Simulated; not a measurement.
Input:

Input:
```yaml
crystal:
  lattice:
    - [0.0, 2.5978617392, 2.5978617392]
    - [2.5978617392, 0.0, 2.5978617392]
    - [2.5978617392, 2.5978617392, 0.0]
  atoms:
    - { symbol: Yb, position: [0.0, 0.0, 0.0] }
kpoints:
  mp_grid: { grid: [14, 14, 14] }
hamiltonian:
  xc: r2scan
  pseudopotentials: { paw: { folder: ./paw }, kind: paw }
scf:
  occupations: { method: gaussian, width: 0.1 }
relax:
  f_tol: 0.01
  max_steps: 60
  cell: { stress_tol: 0.004 }
output: { eigenvalues: true }
```

Output (shortened):

```
Pseudopotential: Yb, paw, valence charge 24
Functional definition: r2SCAN
Crystal: 1 atoms, lattice volume = 35.065 Å³
Basis set: ecut = 500 eV, 893 PW (Γ), exchange–correlation on 108×108×108 points (64 copies of the dense FFT grid, shifted against one another)
Bands: 16, of which v1, the nominal top of the filled ones, is band 12 counted from 1 (11 counted from 0)
Symmetry: 48 space group operations
Space group: Fm-3m (ITA 225), of the structure as read, at distance tolerance 3.3e-5 Å
k-points: 104 of 2744
SCF iter   1: F=—  HF=-13806.298047 eV  |F-HF|=—  |Δ(HF+E_count)|=         —  Δρ=7.09e-2  dr2=1.29e0  dr2_τ=2.05e-3  ethr=3.10e-3  ⟨swp⟩=5.9  Hψ=10118  notcnv=0
preconditioner: auto → none
SCF iter   2: F=—  HF=-13812.419729 eV  |F-HF|=—  |Δ(HF+E_count)|=    6.12e0  Δρ=6.64e-1  dr2=1.13e2  dr2_τ=1.18e-1  ethr=3.10e-3  ⟨swp⟩=5.6  Hψ=6388  notcnv=0  defer=20  recentre
SCF iter   3: F=—  HF=-13806.220484 eV  |F-HF|=—  |Δ(HF+E_count)|=    6.20e0  Δρ=5.93e-2  dr2=9.09e-1  dr2_τ=2.43e-3  ethr=3.10e-3  ⟨swp⟩=5.3  Hψ=6414  notcnv=0
SCF iter   4: F=—  HF=-13806.123281 eV  |F-HF|=—  |Δ(HF+E_count)|=   9.72e-2  Δρ=4.10e-2  dr2=4.35e-1  dr2_τ=4.95e-4  ethr=3.10e-3  ⟨swp⟩=3.0  Hψ=3297  notcnv=0
SCF iter   5: F=—  HF=-13806.108235 eV  |F-HF|=—  |Δ(HF+E_count)|=   1.50e-2  Δρ=3.42e-2  dr2=3.00e-1  dr2_τ=3.25e-4  ethr=1.81e-3  ⟨swp⟩=1.3  Hψ=2669  notcnv=0
SCF iter   6: F=—  HF=-13806.078639 eV  |F-HF|=—  |Δ(HF+E_count)|=   2.96e-2  Δρ=3.35e-3  dr2=3.19e-3  dr2_τ=2.60e-4  ethr=1.25e-3  ⟨swp⟩=3.0  Hψ=3204  notcnv=0
SCF iter   7: F=—  HF=-13806.084331 eV  |F-HF|=—  |Δ(HF+E_count)|=   5.69e-3  Δρ=8.00e-3  dr2=1.69e-2  dr2_τ=1.99e-4  ethr=1.33e-5  ⟨swp⟩=2.8  Hψ=3935  notcnv=0
SCF iter   8: F=—  HF=-13806.083816 eV  |F-HF|=—  |Δ(HF+E_count)|=   5.16e-4  Δρ=1.05e-2  dr2=2.88e-2  dr2_τ=6.20e-5  ethr=1.33e-5  ⟨swp⟩=3.0  Hψ=4308  notcnv=0
SCF iter  14: F=-13806.081163 eV  HF=-13806.081163 eV  |F-HF|=7.48e-8  |Δ(HF+E_count)|=   1.20e-7  Δρ=1.31e-5  dr2=4.41e-8  dr2_τ=1.68e-8  ethr=4.17e-10  ⟨swp⟩=8.0  Hψ=12750  notcnv=0
SCF 1 converged in 14 iterations: F = -13806.081163 eV  dr2 = 4.41e-8
relax step   1: F+E_penalty+E_count = -13806.08116307 eV  Δ(F+E_penalty+E_count) = +0.000e0 eV  max|allowed force component| = 0.000e0 eV/Å  Δτ_max = 0.0000 Å  P = +0.003 GPa  Ω = 35.065 Å³  (14 SCF iters, dr2 threshold 1.00e-7 eV, accepted)
Crystal: 1 atoms, lattice volume = 35.065 Å³
iter 1 solved again at ethr=1.41e-8 eV; its pass at ethr=3.10e-3 eV (dr2=3.40e-6 eV) is discarded
SCF iter   1: F=—  HF=-13806.081163 eV  |F-HF|=—  |Δ(HF+E_count)|=         —  Δρ=1.33e-5  dr2=4.57e-8  dr2_τ=1.76e-8  ethr=1.41e-8  ⟨swp⟩=6.7  Hψ=18690  notcnv=0
preconditioner: auto → Kerker (q_TF=auto, 2.561 Å⁻¹)
SCF iter   2: F=—  HF=-13806.081163 eV  |F-HF|=—  |Δ(HF+E_count)|=   1.89e-7  Δρ=6.38e-5  dr2=9.73e-7  dr2_τ=3.18e-9  ethr=1.90e-10  ⟨swp⟩=3.1  Hψ=4039  notcnv=0
SCF iter   3: F=—  HF=-13806.081163 eV  |F-HF|=—  |Δ(HF+E_count)|=   1.01e-7  Δρ=7.64e-6  dr2=6.13e-9  dr2_τ=3.68e-10  ethr=1.90e-10  ⟨swp⟩=3.3  Hψ=3677  notcnv=0
SCF iter   4: F=—  HF=-13806.081163 eV  |F-HF|=—  |Δ(HF+E_count)|=   2.00e-9  Δρ=3.66e-6  dr2=4.60e-9  dr2_τ=1.47e-11  ethr=2.56e-11  ⟨swp⟩=2.7  Hψ=2500  notcnv=0
SCF iter   5: F=—  HF=-13806.081163 eV  |F-HF|=—  |Δ(HF+E_count)|=  2.47e-10  Δρ=6.56e-7  dr2=8.13e-11  dr2_τ=4.89e-12  ethr=1.92e-11  ⟨swp⟩=1.2  Hψ=1770  notcnv=0
SCF iter   6: F=—  HF=-13806.081163 eV  |F-HF|=—  |Δ(HF+E_count)|=  9.09e-11  Δρ=5.05e-7  dr2=7.40e-11  dr2_τ=1.58e-11  ethr=3.39e-13 (applied; sched 1.00e-12)  ⟨swp⟩=3.2  Hψ=3637  notcnv=0
SCF iter   7: F=—  HF=-13806.081163 eV  |F-HF|=—  |Δ(HF+E_count)|=  9.09e-12  Δρ=2.39e-7  dr2=1.71e-11  dr2_τ=2.51e-13  ethr=3.08e-13 (applied; sched 1.00e-12)  ⟨swp⟩=2.0  Hψ=2889  notcnv=0
SCF iter   8: F=—  HF=-13806.081163 eV  |F-HF|=—  |Δ(HF+E_count)|=  1.82e-12  Δρ=5.41e-8  dr2=8.83e-13  dr2_τ=1.89e-14  ethr=7.11e-14 (applied; sched 1.00e-12)  ⟨swp⟩=1.1  Hψ=1680  notcnv=0
SCF iter  10: F=-13806.081163 eV  HF=-13806.081163 eV  |F-HF|=5.46e-12  |Δ(HF+E_count)|=  5.46e-12  Δρ=3.99e-9  dr2=4.44e-15  dr2_τ=9.81e-16  ethr=1.00e-12  ⟨swp⟩=6.2  Hψ=7590  notcnv=0
SCF 2 converged in 10 iterations: F = -13806.081163 eV  dr2 = 4.44e-15
relax step   2: F+E_penalty+E_count = -13806.08116315 eV  Δ(F+E_penalty+E_count) = -7.602e-8 eV  max|allowed force component| = 0.000e0 eV/Å  Δτ_max = 0.0000 Å  P = +0.004 GPa  Ω = 35.065 Å³  stress off target by 4.30e-3 GPa  SCF on the basis re-selected at …
basis re-selected at this cell: Δ(F+E_penalty+E_count) = -7.602e-8 eV, ΔP = +0.001 GPa vs the last step
Crystal: 1 atoms, lattice volume = 35.069 Å³
iter 1 solved again at ethr=1.00e-9 eV; its pass at ethr=3.10e-3 eV (dr2=2.41e-7 eV) is discarded
SCF iter   1: F=—  HF=-13806.081162 eV  |F-HF|=—  |Δ(HF+E_count)|=         —  Δρ=2.21e-5  dr2=1.18e-7  dr2_τ=9.00e-8  ethr=1.00e-9  ⟨swp⟩=3.4  Hψ=11616  notcnv=0
preconditioner: auto → Kerker (q_TF=auto, 2.561 Å⁻¹)
SCF iter   2: F=—  HF=-13806.081162 eV  |F-HF|=—  |Δ(HF+E_count)|=   3.42e-7  Δρ=6.90e-5  dr2=1.23e-6  dr2_τ=2.88e-9  ethr=4.91e-10  ⟨swp⟩=3.5  Hψ=3792  notcnv=0  recentre
SCF iter   3: F=—  HF=-13806.081162 eV  |F-HF|=—  |Δ(HF+E_count)|=   1.48e-7  Δρ=5.03e-6  dr2=4.82e-9  dr2_τ=7.74e-11  ethr=4.91e-10  ⟨swp⟩=3.6  Hψ=4030  notcnv=0
SCF iter   4: F=—  HF=-13806.081162 eV  |F-HF|=—  |Δ(HF+E_count)|=  6.88e-10  Δρ=1.16e-6  dr2=2.89e-10  dr2_τ=5.13e-11  ethr=2.01e-11  ⟨swp⟩=1.5  Hψ=1892  notcnv=0
SCF iter   5: F=—  HF=-13806.081162 eV  |F-HF|=—  |Δ(HF+E_count)|=  1.82e-11  Δρ=3.17e-7  dr2=4.76e-11  dr2_τ=2.01e-12  ethr=1.00e-12  ⟨swp⟩=7.6  Hψ=9761  notcnv=0
SCF iter   6: F=—  HF=-13806.081162 eV  |F-HF|=—  |Δ(HF+E_count)|=  4.37e-11  Δρ=9.74e-7  dr2=3.04e-10  dr2_τ=4.14e-12  ethr=1.00e-12  ⟨swp⟩=6.3  Hψ=7526  notcnv=0  recentre
SCF iter   7: F=-13806.081162 eV  HF=-13806.081162 eV  |F-HF|=3.64e-12  |Δ(HF+E_count)|=  2.18e-11  Δρ=1.66e-7  dr2=1.08e-11  dr2_τ=1.58e-12  ethr=1.00e-12  ⟨swp⟩=5.2  Hψ=8633  notcnv=0
SCF 3 converged in 7 iterations: F = -13806.081162 eV  dr2 = 1.08e-11
relax step   3: F+E_penalty+E_count = -13806.08116202 eV  Δ(F+E_penalty+E_count) = +1.131e-6 eV  max|allowed force component| = 0.000e0 eV/Å  Δτ_max = 0.0000 Å  P = +0.002 GPa  Ω = 35.069 Å³  energy of the carried Pulay correction = -1.204e-6 eV  (7 SCF …
Crystal: 1 atoms, lattice volume = 35.069 Å³
iter 1 solved again at ethr=1.13e-8 eV; its pass at ethr=3.10e-3 eV (dr2=2.71e-6 eV) is discarded
SCF iter   1: F=—  HF=-13806.081162 eV  |F-HF|=—  |Δ(HF+E_count)|=         —  Δρ=2.86e-7  dr2=2.85e-11  dr2_τ=1.50e-11  ethr=1.13e-8  ⟨swp⟩=6.7  Hψ=18843  notcnv=0
preconditioner: auto → Kerker (q_TF=auto, 2.561 Å⁻¹)
SCF iter   2: F=—  HF=-13806.081162 eV  |F-HF|=—  |Δ(HF+E_count)|=   4.64e-7  Δρ=3.49e-7  dr2=2.51e-11  dr2_τ=8.85e-12  ethr=1.19e-13 (applied; sched 1.00e-12)  ⟨swp⟩=5.2  Hψ=6766  notcnv=0
SCF iter   3: F=—  HF=-13806.081162 eV  |F-HF|=—  |Δ(HF+E_count)|=  1.09e-11  Δρ=4.01e-7  dr2=4.74e-11  dr2_τ=1.19e-12  ethr=1.05e-13 (applied; sched 1.00e-12)  ⟨swp⟩=3.0  Hψ=3329  notcnv=0
SCF iter   4: F=—  HF=-13806.081162 eV  |F-HF|=—  |Δ(HF+E_count)|=  3.64e-12  Δρ=9.59e-8  dr2=2.25e-12  dr2_τ=1.15e-13  ethr=1.97e-13 (applied; sched 1.00e-12)  ⟨swp⟩=2.5  Hψ=2439  notcnv=0
SCF iter   5: F=—  HF=-13806.081162 eV  |F-HF|=—  |Δ(HF+E_count)|=  3.64e-12  Δρ=6.63e-8  dr2=1.41e-12  dr2_τ=3.56e-13  ethr=9.36e-15 (applied; sched 1.00e-12)  ⟨swp⟩=2.0  Hψ=2908  notcnv=0
SCF iter   6: F=—  HF=-13806.081162 eV  |F-HF|=—  |Δ(HF+E_count)|=    0.00e0  Δρ=2.30e-8  dr2=1.13e-13  dr2_τ=1.54e-15  ethr=1.00e-12  ⟨swp⟩=5.5  Hψ=8657  notcnv=0
SCF iter   7: F=-13806.081162 eV  HF=-13806.081162 eV  |F-HF|=7.28e-12  |Δ(HF+E_count)|=  3.64e-12  Δρ=1.64e-8  dr2=5.48e-14  dr2_τ=2.18e-14  ethr=1.00e-12  ⟨swp⟩=5.7  Hψ=7310  notcnv=0
SCF 4 converged in 7 iterations: F = -13806.081162 eV  dr2 = 5.48e-14
relax step   4: F+E_penalty+E_count = -13806.08116202 eV  Δ(F+E_penalty+E_count) = +0.000e0 eV  max|allowed force component| = 0.000e0 eV/Å  Δτ_max = 0.0000 Å  P = +0.002 GPa  Ω = 35.069 Å³  stress off target by 2.17e-3 GPa  SCF on the basis re-selected at …
basis re-selected at this cell: Δ(F+E_penalty+E_count) = +0.000e0 eV, ΔP = +0.000 GPa vs the last step
SCF converged after 7 iterations
Stability not checked: this state was not tested for a lower state beside it, because too few of the mixer's solves of this state at the end of the SCF gave a …
Free energy (F): -13806.081162 eV
Harris-Foulkes:  -13806.081162 eV  (|F-HF|=7.28e-12)
Internal energy: -13806.077287 eV  (E = F + TS)
E sigma→0 (E₀):  -13806.079225 eV
Entropy (-TS):   -0.003875 eV (-3.875 meV/atom)
Fermi energy:    10.720781 eV
--- Per-component energies (eV) ---
  E_band       = -8.138550
  E_kinetic    = 342.750150
  E_local      = -6627.500957  (includes V_loc(G=0)·N_el)
  E_nonlocal   = 951.982465
  E_hartree    = 2875.092558
  E_xc         = -151.925375
  E_vxc        = -204.717956  (∫ρ·V_xc dr)
  E_paw        = -7537.902115  (= ΣΔE_a)
  E_vpaw       = -233.122247  (= ΣTr[D̂ρ^β])
  E_aug_tail   = 0.000019  (compensation charges beyond the density's cutoff)
  E_vtau       = 12.284838  (kinetic-family band-sum trace: ∫τ·v_τ [+ j·A + Jᵃ·Aᵃ] dr)
  E_ewald      = -3659.397867
  E_core_change = 0.823834  (= ΣΔE_core)
  E_smearing   = -0.003875  (= −TS)
  E_closure    = 0.000000  (closes the sum)
  Σ components = -13806.081162   (vs F -13806.081162, Δ=0.00e0)
  [band-id]    e_kinetic+e_local+e_nonlocal+2·e_hartree+e_vxc+e_vpaw+e_augmentation_tail+e_vtau = -8.138572   (vs E_band -8.138550, Δ=-2.29e-5)
--- Forces (eV/Å), atoms counted from 1 ---
  atom   1  Yb     0.00000000     0.00000000     0.00000000
  max |Σ_I F_I| component: 0.0 eV/Å
--- Stress (GPa, compression-positive) ---
        0.002167       0.000000       0.000000
        0.000000       0.002167       0.000000
        0.000000       0.000000       0.002167
  P = ⅓ Tr σ = 0.0022 GPa (0.022 kbar)
--- Band table (eV; the first three rows and the last of 104) ---
  k-point 0: bands = ["-42.5274", "-14.0801", "-14.0801", "-14.0801", "5.2672", "10.2582", "10.3345", "10.3345", "10.3345", "10.3932", "10.3932", "10.3932", "13.9321", "13.9321", "13.9321", "16.1890"]
  k-point 1: bands = ["-42.5265", "-14.0995", "-14.0826", "-14.0826", "5.3939", "10.2594", "10.3321", "10.3375", "10.3375", "10.3864", "10.3864", "10.3934", "13.7448", "13.9968", "13.9968", "16.1032"]
  k-point 2: bands = ["-42.5237", "-14.1534", "-14.0895", "-14.0895", "5.7636", "10.2633", "10.3255", "10.3454", "10.3454", "10.3695", "10.3695", "10.3939", "13.2806", "14.1414", "14.1414", "15.9455"]
  k-point 103: bands = ["-42.5011", "-14.3482", "-14.2998", "-14.2186", "10.1743", "10.2635", "10.2940", "10.2952", "10.3477", "10.3615", "10.4233", "10.6514", "11.4023", "11.7511", "14.1622", "18.2844"]
--- Relaxed structure (2 steps of the walk, 2 accepted, 2 SCFs on fresh bases) ---
  F+E_penalty+E_count = -13806.08116202 eV   max|allowed force component| = 0.000e0 eV/Å   (the final SCF, on the basis selected at the relaxed cell)
  cell:  # Å, volume = 35.0690 Å³
    - [0.0, 2.597950887044404, 2.597950887044404]
    - [2.597950887044404, 0.0, 2.597950887044404]
    - [2.597950887044404, 2.597950887044404, 0.0]
  atoms:
    - { symbol: Yb, position: [0.0, 0.0, 0.0] }
```

Cost: about 30 core-seconds (a rough figure) on shared cores.

The r²SCAN relaxation kept the symmetry of its start. No spin polarisation was allowed. The 4f shell is in the valence. No Hubbard U is applied. Spin–orbit coupling is left out wherever it is not named.

Potentials: the earlier of the program's two PAW sets. The files were generated under PBE; for other functionals the program regenerates the frozen cores, and for LDA and PBEsol the local potential too.

The program is a plane-wave DFT code.
